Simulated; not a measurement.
A starting guess for Li2O:

```xyz
3
Lattice="0.0000 2.3050 2.3050 2.3050 0.0000 2.3050 2.3050 2.3050 0.0000" Properties=species:S:1:pos:R:3 pbc="T T T"
O      0.0000     0.0000     0.0000
Li     1.1525     1.1525     1.1525
Li     3.4575     3.4575     3.4575
```

**Question.** What pressure does DFT-PBEsol with PAW potentials find here?

**Answer.** -1.6 GPa.

**Question.** Cell and atoms are relaxed under the start's symmetry. What changes?

**Answer.** The volume shrinks by 1.9 % and the energy changes by -1 meV/atom; space group Fm-3m. Structure at the end of this first relaxation, on a coarse k-mesh:
```xyz
3
Lattice="0.0000 2.2899 2.2899 2.2899 0.0000 2.2899 2.2899 2.2899 0.0000" Properties=species:S:1:pos:R:3 pbc="T T T"
O      0.0000     0.0000     0.0000
Li     1.1450     1.1450     1.1450
Li     3.4349     3.4349     3.4349
```

The PBEsol relaxation kept the symmetry of its start.

Potentials: the later of the program's two PAW sets.
